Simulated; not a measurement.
# KRb₂MoO₃F₃ — ⁸⁷Rb NMR of the central transition

Cell: a computed structure from the Materials Project (it need not be an observed phase).

```cif
data_KRb2MoO3F3
_symmetry_space_group_name_H-M 'P4_2nm'
_symmetry_Int_Tables_number 102
_cell_length_a 6.4088
_cell_length_b 6.4088
_cell_length_c 9.2406
_cell_angle_alpha 90.000
_cell_angle_beta 90.000
_cell_angle_gamma 90.000
loop_
_atom_site_label
_atom_site_type_symbol
_atom_site_symmetry_multiplicity
_atom_site_Wyckoff_symbol
_atom_site_fract_x
_atom_site_fract_y
_atom_site_fract_z
K K 2 a 0.5000 0.5000 0.9926
Rb Rb 4 b 0.0000 0.5000 0.2387
Mo Mo 2 a 0.0000 0.0000 0.9797
O9 O 4 c 0.6979 0.6979 0.5218
O10 O 2 a 0.0000 0.0000 0.7869
F15 F 2 a 0.0000 0.0000 0.2209
F16 F 4 c 0.2244 0.2244 0.9988
```

One atom of each set is listed.

Computed with an electronic-structure code: DFT, PBE, plane waves and PAW, scalar-relativistic, 420 eV cutoff, Γ-centred 3×3×3 k-points, Fermi–Dirac smearing 0.02 eV.

⁸⁷Rb has I = 3/2 and Q = 133.5 mb (Pyykkö 2018); at 16.4 T its Larmor frequency is ν₀ = 229.3 MHz. Only the quadrupole interaction is simulated: positions count from each site's isotropic chemical shift, and J coupling is left out, as are shift anisotropy and dipolar coupling, which fast spinning averages.

Problem. Give C_Q, η, the quadrupolar product P_Q = |C_Q|(1 + η²/3)^½, the second-order isotropic shift and the breadth of the pattern (fast magic-angle spinning) for each Rb site.

Solution. 

```
site                             first shell  C_Q (MHz)     η  P_Q (MHz)  δ_QIS (ppm)  breadth (kHz)
  Rb  6 O at 3.06–3.49 Å, 6 F at 3.18–3.31 Å      -7.15  0.33       7.28        -25.2           13.3
```

δ_QIS = −(ν_Q²/30ν₀²)[I(I+1) − 3/4](1 + η²/3) × 10⁶ ppm with ν_Q = 3|C_Q|/[2I(2I−1)]; it falls as 1/B₀² in ppm, and the breadth as 1/B₀ in kHz.

The largest force is 1.0 eV/Å, so the atoms aren't at the calculated equilibrium and relaxing them would move these values. Without spin–orbit coupling (the program notes it for Rb) the gradients can shift by some per cent, and by up to a factor of two, as the program warns.

The run took 34 s of wall time (34 s of CPU time) and 0.66 GiB at its peak, on 1 thread of Arm Neoverse V2 (aarch64; 8 cores open to the job, memory cap 2.5 GiB, no GPU), a shared host with a load of 0.6 a core.
